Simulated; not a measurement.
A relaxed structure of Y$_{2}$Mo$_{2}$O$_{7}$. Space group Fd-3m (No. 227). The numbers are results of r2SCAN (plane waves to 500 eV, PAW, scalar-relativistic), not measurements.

```cif
data_Mo16O56Y16
_chemical_formula_sum 'Y16 Mo16 O56'
_space_group_name_H-M_alt 'Fd-3m :1'
_space_group_IT_number 227
_space_group_name_Hall 'F 4d 2 3 -1d'
_cell_length_a 10.26711
_cell_length_b 10.26711
_cell_length_c 10.26711
_cell_angle_alpha 90.000
_cell_angle_beta 90.000
_cell_angle_gamma 90.000
loop_
_atom_site_label
_atom_site_type_symbol
_atom_site_symmetry_multiplicity
_atom_site_Wyckoff_symbol
_atom_site_fract_x
_atom_site_fract_y
_atom_site_fract_z
_atom_site_occupancy
Y1 Y 16 d 0.62500 0.62500 0.62500 1
Mo1 Mo 16 c 0.12500 0.12500 0.12500 1
O1 O 48 f 0.00000 0.00000 0.21187 1
O2 O 8 b 0.50000 0.50000 0.50000 1
```
(The calculation used a cell of 22 atoms; values per cell refer to that cell.)

For Y2Mo2O7, the volume per atom is 12.30 Å³. The band gap comes out as no gap: a half-metal at this level (one spin channel is gapped at the Fermi level) and the density of states at the Fermi level is about 0.22 states/eV/atom (0.05 eV Fermi–Dirac broadening, 7×7×7 k-mesh). The magnetic moment is net 0.36 μB/atom, ferromagnetic and the shortest distances is Mo–O 2.02 Å; O–Y 2.22 Å; O–O 2.63 Å. The k-mesh is 7×7×7.

Spin state reached: ferromagnetic (net 0.36 μB/atom); other spin orders were not run from this start. The d or f electrons are treated with no Hubbard U.

The run could not lose the symmetry of its start.

The first start was generated by placing the elements on the sites of a structure type. A measured structure of Y2Mo2O7 has the same space group, Fd-3m (No. 227); the sites were not compared with it.
